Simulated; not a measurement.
Data:

ScBRh3 (cubic perovskite, space group No. 221), a = 4.1176 Å, b = 4.1176 Å, c = 4.1176 Å, α = 90.00°, β = 90.00°, γ = 90.00°.

This is the PBE-relaxed structure.

Task: All from the unnamed program at the PBE level (PAW), unless another level is named. Predict the electronic character.

Result: metallic (no gap).

Task: Next, the density of states at the Fermi level?

Result: 0.76 states/eV per atom (mean over ±0.08 eV).

Task: What about the gap with spin–orbit coupling?

Result: none (metallic).

Space group Pm-3m (cubic perovskite). The first step of the workflow began from a Materials Project structure, measured or hypothetical; the Crystallography Open Database files this formula in space group No. 221, but the cells were not matched. Its standing as an ambient phase is unchecked. The cell was relaxed with PBE under the symmetry of its start; of distortions, only those at the zone centre were tested. The run is not spin-polarised. Scalar-relativistic: spin–orbit coupling is off unless named, which matters more the heavier the elements.

Potentials: the later of the program's two PAW sets.
